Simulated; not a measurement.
Input file for the program:

Input:
```yaml
crystal:
  lattice:
    - [-1.2620112639, 1.2620112639, 4.3126770024]
    - [1.2620112639, -1.2620112639, 4.3126770024]
    - [1.2620112639, 1.2620112639, -4.3126770024]
  atoms:
    - { symbol: C, position: [0.4139409714, 0.4139409714, 0.0] }
    - { symbol: C, position: [0.1639409714, 0.6639409714, 0.5] }
    - { symbol: C, position: [0.3360590286, 0.8360590286, 0.5] }
    - { symbol: C, position: [0.5860590286, 0.5860590286, 0.0] }
kpoints:
  mp_grid: { grid: [23, 23, 23] }
  band_path:
    path:
      - [[0.0, 0.0, 0.0], [0.0, 0.0, 0.5], [0.25, 0.25, 0.25], [0.0, 0.5, 0.0], [0.0, 0.0, 0.0], [0.5, 0.5, -0.5], [0.2714078279, 0.7285921721, -0.2714078279]]  # Γ-X-P-N-Γ-M-S
      - [[-0.2714078279, 0.2714078279, 0.2714078279], [0.0, 0.0, 0.0]]  # S_0-Γ
      - [[0.0, 0.0, 0.5], [-0.0428156558, 0.0428156558, 0.5]]  # X-R
      - [[0.5, 0.5, -0.0428156558], [0.5, 0.5, -0.5]]  # G-M
    npoints: 12
basis: { xc_grid: 2 }
hamiltonian:
  xc: pbesol
  pseudopotentials: { paw: { folder: ./paw }, kind: paw }
scf:
  n_extra_bands: 8
  convergence: { dr2_threshold: 0.0000000001 }
  occupations: { method: gaussian, width: 0.05 }
checkpoint: { write: metal.run }
output:
  forces: true
  stress: true
  eigenvalues: true
  cutoff_correction: 700 eV
  dos:
    e_range: [-15.0, 12.0]
    de: 0.05
    nscf_kmesh: { grid: [34, 34, 34] }
    projected: { site_lists: { cell: [C] } }
```

Output (shortened):

```
basis.fft_grid_basis auto: the FFT boxes are laid along the combinations [[1, 0, 1], [0, 1, 1], [0, 0, 1]] of the cell's own vectors, 2.524, 2.524 and 4.667 Å …
Pseudopotential: C, paw, valence charge 4
Functional definition: PBEsol
Crystal: 4 atoms, lattice volume = 27.475 Å³
Basis set: ecut = 420 eV, 543 PW (Γ), FFT grids on a1+a3, a2+a3, a3, exchange–correlation on 36×36×64 points (8 copies of the dense FFT grid, shifted against one another)
Bands: 16, of which v1, the nominal top of the filled ones, is band 8 counted from 1 (7 counted from 0)
Symmetry: 16 space group operations
Space group: I41/amd (ITA 141), of the structure as read, at distance tolerance 3.0e-5 Å
k-points: 936 of 12167
SCF iter   1: F=—  HF=-986.192747 eV  |F-HF|=—  |Δ(HF+E_count)|=         —  Δρ=1.33e-1  dr2=3.67e0  ethr=3.10e-3  ⟨swp⟩=4.3  Hψ=68216  notcnv=0  defer=273
preconditioner: auto → none
SCF iter   2: F=—  HF=-985.309681 eV  |F-HF|=—  |Δ(HF+E_count)|=   8.83e-1  Δρ=8.08e-2  dr2=1.53e0  ethr=3.10e-3  ⟨swp⟩=3.0  Hψ=32378  notcnv=0  defer=2796
SCF iter   3: F=—  HF=-984.637019 eV  |F-HF|=—  |Δ(HF+E_count)|=   6.73e-1  Δρ=7.72e-3  dr2=5.84e-3  ethr=3.10e-3  ⟨swp⟩=2.2  Hψ=24510  notcnv=0  defer=2796
SCF iter   4: F=—  HF=-984.642118 eV  |F-HF|=—  |Δ(HF+E_count)|=   5.10e-3  Δρ=6.86e-4  dr2=1.52e-4  ethr=3.65e-5  ⟨swp⟩=2.7  Hψ=28097  notcnv=0  defer=2694
SCF iter   5: F=—  HF=-984.642095 eV  |F-HF|=—  |Δ(HF+E_count)|=   2.34e-5  Δρ=3.25e-5  dr2=1.47e-7  ethr=9.49e-7  ⟨swp⟩=2.1  Hψ=19510  notcnv=0  defer=2694
SCF iter   6: F=—  HF=-984.642104 eV  |F-HF|=—  |Δ(HF+E_count)|=   8.70e-6  Δρ=6.35e-6  dr2=8.03e-9  ethr=9.16e-10  ⟨swp⟩=2.8  Hψ=21502  notcnv=0  defer=2694
SCF iter   7: F=-984.642104 eV  HF=-984.642104 eV  |F-HF|=4.12e-11  |Δ(HF+E_count)|=  2.67e-11  Δρ=5.94e-7  dr2=7.11e-11  ethr=1.00e-12  ⟨swp⟩=8.9  Hψ=81516  notcnv=0
SCF 1 converged in 7 iterations: F = -984.642104 eV  dr2 = 7.11e-11
NSCF: frozen V_eff on 112 k-points
NSCF: frozen V_eff on 2844 k-points
SCF converged after 7 iterations
Free energy (F): -984.642104 eV
Harris-Foulkes:  -984.642104 eV  (|F-HF|=4.12e-11)
Internal energy: -984.641282 eV  (E = F + TS)
E sigma→0 (E₀):  -984.641693 eV
Entropy (-TS):   -0.000822 eV (-0.206 meV/atom)
Estimated correction to a cutoff of 700 eV: -0.008283 eV
Fermi energy:    10.439957 eV
--- Per-component energies (eV) ---
  E_band       = 21.025833
  E_kinetic    = 352.566605
  E_local      = -335.517701  (includes V_loc(G=0)·N_el)
  E_nonlocal   = 93.971970
  E_hartree    = 86.006813
  E_xc         = -186.552825
  E_vxc        = -230.780313  (∫ρ·V_xc dr)
  E_paw        = -384.329502  (= ΣΔE_a)
  E_vpaw       = -31.228275  (= ΣTr[D̂ρ^β])
  E_aug_tail   = 0.000067  (compensation charges beyond the density's cutoff)
  E_ewald      = -610.871110
  E_core_change = 0.084402  (= ΣΔE_core)
  E_smearing   = -0.000822  (= −TS)
  E_closure    = 0.000000  (closes the sum)
  Σ components = -984.642104   (vs F -984.642104, Δ=0.00e0)
  [band-id]    e_kinetic+e_local+e_nonlocal+2·e_hartree+e_vxc+e_vpaw+e_augmentation_tail = 21.025979   (vs E_band 21.025833, Δ=1.46e-4)
--- Forces (eV/Å), atoms counted from 1 ---
  atom   1  C      0.00000000     0.00000000     0.00093846
  atom   2  C      0.00000000     0.00000000     0.00093846
  atom   3  C      0.00000000     0.00000000    -0.00093846
  atom   4  C      0.00000000     0.00000000    -0.00093846
  max |Σ_I F_I| component: 1.39e-17 eV/Å
--- Stress (GPa, compression-positive) ---
        0.004515       0.000000       0.000000
        0.000000       0.004515       0.000000
        0.000000       0.000000       0.000985
  P = ⅓ Tr σ = 0.0033 GPa (0.033 kbar)
--- Band table (eV; the first three rows and the last of 936) ---
  k-point 0: bands = ["-9.8949", "-4.7545", "-3.1875", "4.5001", "4.5001", "7.8127", "8.4917", "8.4917", "15.4184", "17.4007", "19.3215", "19.3215", "19.3248", "20.3432", "20.6650", "23.7613"]
  k-point 1: bands = ["-9.8331", "-4.7060", "-3.1385", "4.3524", "4.3716", "7.6710", "8.3411", "8.4730", "15.6224", "17.5928", "19.0242", "19.1066", "19.5605", "20.5389", "20.8900", "23.7630"]
  k-point 2: bands = ["-9.6487", "-4.5625", "-2.9938", "3.9473", "4.0154", "7.2995", "7.9369", "8.3948", "16.1788", "17.9903", "18.5732", "18.6783", "19.8445", "21.0027", "21.5249", "23.7840"]
  k-point 935: bands = ["-8.3788", "-8.3738", "2.6778", "2.7018", "4.0148", "4.1828", "9.4544", "9.6417", "16.3396", "16.5904", "16.6433", "16.7408", "21.6220", "21.7488", "22.6839", "22.7515"]
```

Cost: very roughly 100 core-seconds on shared cores.

Space group I4_1/amd. The start of the workflow was typed in or built on a structure type; the Crystallography Open Database files this formula in space group No. 141, but the cells were not matched. It is not the phase usual at ambient conditions (space group No. 194, 227). The cell was relaxed with PBEsol under the symmetry of its start; of distortions, only those at the zone centre were tested.

Potentials: the earlier of the program's two PAW sets. The files were generated under PBE; for other functionals the program regenerates the frozen cores, and for LDA and PBEsol the local potential too.

The program is a plane-wave DFT code.
